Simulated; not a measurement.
SnSe2:
```
SnSe2
1.0
    1.94924     1.12539     5.81063
   -1.94924     1.12539     5.81063
    0.00000    -2.25079     5.81063
Sn Se
1 2
Direct
  0.00069   0.00069   0.00069
  0.76574   0.76574   0.76574
  0.56686   0.56686   0.56686
```

Relaxed with PBE. Special points in fractions of this cell's reciprocal vectors: Γ (0.000, 0.000, 0.000); T (0.500, 0.500, 0.500); H2 (0.808, 0.192, 0.500); H0 (0.500, -0.192, 0.192); L (0.500, 0.000, 0.000); S0 (0.346, -0.346, 0.000); S2 (0.654, 0.000, 0.346); F (0.500, 0.000, 0.500).

Problem. List the band energies nearest the Fermi level at these points for PBE in a plane-wave PAW code.

Solution. In eV from the Fermi level; about four levels below and three above (degenerate sets whole), none deeper than 8.9 eV; points with the same levels are listed once.

| k | below | above |
|---|---|---|
| Γ | -1.06 -1.06 -0.91 -0.74 | 3.60 3.60 4.04 |
| T | -1.71 -1.71 -0.32 -0.32 | 1.28 2.83 3.36 3.36 |
| H2 | -4.08 -3.70 -2.21 -1.16 | 0.64 2.16 5.27 |
| L | -3.40 -2.34 -1.95 -1.87 | 0.28 1.69 4.02 |
| S0 | -4.50 -3.21 -2.71 -0.87 | 0.45 2.52 4.90 |
| F | -3.41 -3.08 -1.97 -0.62 | 0.65 2.64 3.52 |

Space group R3m. The cell is a constructed one: a structure type filled with these elements; neither database checked (COD, Materials Project) lists it. COD files the formula under space group No. 164, 217, so this cell is another polymorph or a model. Its standing as an ambient phase is unchecked. Symmetry was held in the PBE relaxation; its stability against distortions is not shown here. A crystal of weakly bound layers computed without a dispersion correction: the cell and the soft elastic constants depend strongly on that. Spin–orbit coupling is left out wherever it is not named.

Potentials: the later of the program's two PAW sets.
